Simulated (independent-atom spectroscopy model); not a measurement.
# X-ray reflectivity of Ga₂O₃ / Be / GaP / W / GaN

Calculated: specular X-ray reflectivity by Parratt recursion with Névot-Croce roughness and Henke factors; no beam divergence or background; θ is the grazing angle of incidence, not 2θ. Photon energy 10000 eV; layers from the top.

| layer | density (g/cm³) | thickness (nm) | roughness of its top (nm) |
| --- | --- | --- | --- |
| Ga₂O₃ | 5.45 | 25.4 | 0.43 |
| Be | 1.74 | 21.6 | 0.83 |
| GaP | 3.99 | 21.5 | 0.35 |
| W | 17.07 | 17.7 | 0.79 |
| GaN | 6.15 | substrate | 0.3 |

(θ (°), log₁₀ R): (0.060, 0.00), (0.070, 0.00), (0.080, 0.00), (0.090, 0.00), (0.100, -0.01), (0.110, -0.01), (0.120, -0.01), (0.130, -0.01), (0.140, -0.01), (0.150, -0.01), (0.160, -0.01), (0.170, -0.01), (0.180, -0.01), (0.190, -0.01), (0.200, -0.02), (0.210, -0.02), (0.220, -0.02), (0.230, -0.05), (0.240, -0.04), (0.250, -0.05), (0.260, -0.16), (0.270, -0.20), (0.280, -0.16), (0.290, -0.37), (0.300, -0.17), (0.310, -0.12), (0.320, -0.24), (0.330, -0.42), (0.340, -0.18), (0.350, -0.18), (0.360, -0.30), (0.370, -0.32), (0.380, -0.25), (0.390, -0.32), (0.400, -0.46), (0.410, -0.41), (0.420, -0.44), (0.430, -0.75), (0.440, -1.68), (0.450, -3.18), (0.460, -1.73), (0.470, -1.22), (0.480, -1.20), (0.490, -1.34), (0.500, -1.15), (0.510, -1.06), (0.520, -1.29), (0.530, -1.89), (0.540, -1.76), (0.550, -1.58), (0.560, -1.72), (0.570, -1.89), (0.580, -1.98), (0.590, -2.39), (0.600, -2.33), (0.610, -1.89), (0.620, -1.91), (0.630, -2.24), (0.640, -1.95), (0.650, -1.64)

The reflectivity stays below one half from 0.39° on. Away from its ends the grid shows 10 minima deeper than 0.02 in log₁₀ R, and log₁₀ R is -1.6 at 0.65°.
